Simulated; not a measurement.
### Question
YTiGe in space group P4/nmm (No. 129; Y on 2c, Ti on 2a, Ge on 2c) is relaxed with DFT-r²SCAN with PAW potentials. What lattice parameters of the conventional cell result?

### Answer
a = 4.042 Å, c = 7.739 Å.

These are the values of the symmetrised cell.

### Question
Give the free coordinates with the occupied sites.

### Answer
In one choice of origin and axes:

```json
[
 {"atom": "Y", "site": "2c", "symmetry": "4mm", "x": "0.0000", "y": "0.5000", "z": "0.3483"},
 {"atom": "Ti", "site": "2a", "symmetry": "-4m2", "x": "0.0000", "y": "0.0000", "z": "0.0000"},
 {"atom": "Ge", "site": "2c", "symmetry": "4mm", "x": "0.5000", "y": "0.0000", "z": "0.2404"}
]
```

### Question
Is it a metal or does it have a gap at this level?

### Answer
No gap at this level.

The workflow started from a Materials Project entry (that database holds measured and hypothetical structures alike); the Crystallography Open Database files this formula in space group No. 129, but the cells were not matched. Its standing as an ambient phase is unchecked. Symmetry was held in the r²SCAN relaxation, as lowered by the spin order; its stability against distortions is not shown here. Spin order of the final state: ferrimagnetic, chosen from 2 collinear starts compared on coarse meshes (ties went to the first, and starts can fall back to one state), not a proven ground state. Other orbital occupations within this spin state were not tried. Scalar-relativistic: spin–orbit coupling is off unless named, which matters more the heavier the elements.

Potentials: the later of the program's two PAW sets.
